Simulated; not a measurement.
Crystals of one structure type (MoSi2 or CaC2 type), relaxed and computed with PBE (plane waves, PAW).

| crystal | a (Å) | V (Å³/atom) | spin order and moments (μB) | ΔH_f (eV/atom) |
|---|---|---|---|---|
| CoGe2 | 3.302 | 14.42 | moments vanished | 0.18 |
| NiGe2 | 3.400 | 15.30 | moments vanished | 0.14 |
| YGe2 | 3.564 | 21.25 | not spin-polarised | -0.40 |
| ZrGe2 | ___ | ___ | not spin-polarised | ___ |
| Ge2Pd | 3.519 | 17.20 | not spin-polarised | -0.07 |
| HfGe2 | 3.465 | 18.19 | not spin-polarised | -0.25 |
| TaGe2 | 3.399 | 16.46 | not spin-polarised | -0.18 |
| Ge2Pt | 3.635 | 17.59 | not spin-polarised | 0.02 |

### Question
Fill in the missing entries.

### Answer

- ZrGe2, a (Å): 3.455
- ZrGe2, V (Å³/atom): 18.42
- ZrGe2, ΔH_f (eV/atom): -0.34

Constructed cells (a structure type filled with these elements, in neither database checked): CoGe2, MoSi2 or CaC2 type; NiGe2, MoSi2 or CaC2 type; YGe2, MoSi2 or CaC2 type; ZrGe2, MoSi2 or CaC2 type; Ge2Pd, MoSi2 or CaC2 type; HfGe2, MoSi2 or CaC2 type; TaGe2, MoSi2 or CaC2 type; Ge2Pt, MoSi2 or CaC2 type. Began spin-polarised and lost the moments: CoGe2, MoSi2 or CaC2 type; NiGe2, MoSi2 or CaC2 type. All cells were relaxed under the symmetry of their starts (and spin orders); stability against distortions was not tested throughout. Rows with no word on spin ran without spin polarisation. Scalar-relativistic: spin–orbit coupling is off unless named, which matters more the heavier the elements.

Potentials: the later of the program's two PAW sets.

Formation energies count from the lowest solids of the elements computed at the same level, not from gases.
